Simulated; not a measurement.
Given:

LiNbO₃:
```cif
data_Li2Nb2O6
_chemical_formula_sum 'Li2 Nb2 O6'
_space_group_name_H-M_alt 'P 1'
_space_group_IT_number 1
_cell_length_a 5.44516
_cell_length_b 5.44516
_cell_length_c 5.44516
_cell_angle_alpha 56.834
_cell_angle_beta 56.834
_cell_angle_gamma 56.834
loop_
_space_group_symop_operation_xyz
  'x, y, z'
loop_
_atom_site_label
_atom_site_type_symbol
_atom_site_fract_x
_atom_site_fract_y
_atom_site_fract_z
_atom_site_occupancy
Li1 Li 0.75000 0.75000 0.75000 1
Li2 Li 0.25000 0.25000 0.25000 1
Nb1 Nb 0.00000 0.00000 0.00000 1
Nb2 Nb 0.50000 0.50000 0.50000 1
O1 O 0.62958 0.87042 0.25000 1
O2 O 0.37042 0.12958 0.75000 1
O3 O 0.25000 0.62958 0.87042 1
O4 O 0.75000 0.37042 0.12958 1
O5 O 0.87042 0.25000 0.62958 1
O6 O 0.12958 0.75000 0.37042 1
```

This is the PBEsol-relaxed structure.

### Question
All from PBEsol in a plane-wave PAW code, unless another level is named. Predict the band gap.

### Answer
2.55 eV (indirect).

### Question
Predict the electron effective mass.

### Answer
0.32, 0.53, 6.9 mₑ (principal values).

Space group R-3c. The first step of the workflow began from a Materials Project structure, measured or hypothetical; the Crystallography Open Database files this formula in space group No. 167, but the cells were not matched. It is not the phase usual at ambient conditions (space group No. 161). The cell was relaxed with PBEsol under the symmetry of its start; its stability against distortions is not shown here. The run is not spin-polarised. Spin–orbit coupling is left out wherever it is not named.

Potentials: the earlier of the program's two PAW sets. The files were generated under PBE; for other functionals the program regenerates the frozen cores, and for LDA and PBEsol the local potential too.
